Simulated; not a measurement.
AgI:
```yaml
crystal:
  lattice:
    - [4.47316, 0.00000, 0.00000]
    - [-2.23658, 3.87387, 0.00000]
    - [0.00000, 0.00000, 14.96611]
  atoms:
    - { symbol: Ag, position: [0.00000, 0.00000, 0.32290] }
    - { symbol: Ag, position: [0.00000, 0.00000, 0.82290] }
    - { symbol: Ag, position: [0.66667, 0.33333, 0.42718] }
    - { symbol: Ag, position: [0.33333, 0.66667, 0.92718] }
    - { symbol: I, position: [0.00000, 0.00000, 0.01449] }
    - { symbol: I, position: [0.00000, 0.00000, 0.51449] }
    - { symbol: I, position: [0.66667, 0.33333, 0.23544] }
    - { symbol: I, position: [0.33333, 0.66667, 0.73544] }
```

Relaxed with r²SCAN+D4. Independent-particle spectrum: no excitons, no local fields, no scissors shift; 0.1 eV broadening; ε₁ of the summed bands alone.

### Question
Tabulate the dielectric function from r²SCAN+D4 (plane waves, PAW).

### Answer


```csv
E (eV),ε₁ xx,ε₂ xx,ε₁ zz,ε₂ zz
0.0,4.90,0.00,5.55,0.00
0.3,4.91,0.00,5.57,0.00
0.6,4.95,0.00,5.62,0.00
0.9,5.01,0.00,5.71,0.00
1.2,5.11,0.00,5.86,0.00
1.5,5.26,0.00,6.07,0.00
1.8,5.51,0.00,6.44,0.00
2.1,5.87,0.41,7.35,0.43
2.4,5.81,0.63,7.04,1.27
2.7,5.91,0.72,6.99,1.50
3.0,6.17,0.84,7.12,1.71
3.3,6.85,1.37,7.45,2.00
3.6,5.88,2.03,7.98,2.59
3.9,6.22,1.74,8.68,3.79
4.2,6.48,1.86,7.38,6.40
4.5,6.79,2.58,6.42,6.80
4.8,7.19,3.03,3.30,5.90
5.1,7.29,3.75,3.99,4.14
5.4,7.04,4.69,5.91,4.06
5.7,7.59,6.10,5.37,8.80
6.0,6.91,8.61,2.19,4.97
6.3,2.90,10.38,4.58,5.33
6.6,2.29,6.69,4.71,10.05
6.9,1.83,8.10,-1.17,8.10
7.2,1.13,8.59,1.27,6.99
7.5,-0.98,6.31,-1.42,6.38
7.8,-0.42,5.92,-1.28,6.66
8.1,-1.24,5.65,-3.03,4.56
8.4,-2.08,5.06,-1.76,3.34
8.7,-1.85,3.47,-1.69,3.04
9.0,-1.46,3.10,-1.36,2.42
9.3,-1.58,2.88,-1.25,2.10
9.6,-1.22,2.13,-0.62,1.74
9.9,-0.92,2.08,-0.22,1.96
10.2,-0.69,1.89,-0.23,2.04
10.5,-0.50,1.96,-0.29,2.07
10.8,-0.52,1.90,-0.42,2.23
11.1,-0.62,1.79,-0.55,1.73
11.4,-0.59,1.55,-0.27,1.65
11.7,-0.44,1.33,-0.35,1.65
12.0,-0.23,1.29,-0.36,1.53
```

### Question
From ε at 3.4 eV (xx: 6.75 + 2.04i), find n, k, the normal reflectivity and the absorption coefficient.

### Answer
n = 2.63, k = 0.388, R = 21 %, α = 2kE/ħc = 130000 cm⁻¹.

With all bands, ε∞ without local fields is 5.09 (xx = yy), 5.74 (zz).

Space group P6_3mc. The workflow started from a Materials Project entry (that database holds measured and hypothetical structures alike). Its sites differ from those of the usual phase in this space group: another stacking or structure type. The cell was relaxed with r²SCAN+D4 under the symmetry of its start; its stability against distortions is not shown here. The run is not spin-polarised. Spin–orbit coupling is left out wherever it is not named.

Potentials: the earlier of the program's two PAW sets.
